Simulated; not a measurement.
According to r²SCAN (plane waves, PAW), C in the cubic phase (Fd-3m; C on 32e) relaxes to a = 7.474 Å.

The Kohn–Sham gap is 2.48 eV (smallest direct gap 2.48 eV). The valence maximum lies at Γ and the conduction minimum on the K–Γ line, 89 % of the way from K (12 equivalent valleys). HSE06 on the same cell gives 3.20 eV.

An equation-of-state fit gives a bulk modulus of 167 GPa. The relaxed-ion elastic constants in GPa are C11 = 201, C12 = 150, C44 = 71.2. The elastic constants imply a Debye temperature near 790 K.

The start of the workflow was typed in or built on a structure type. Its sites differ from those of the usual phase in this space group: another stacking or structure type. The cell was relaxed with r²SCAN under the symmetry of its start; its stability against distortions is not shown here.

Potentials: the later of the program's two PAW sets.
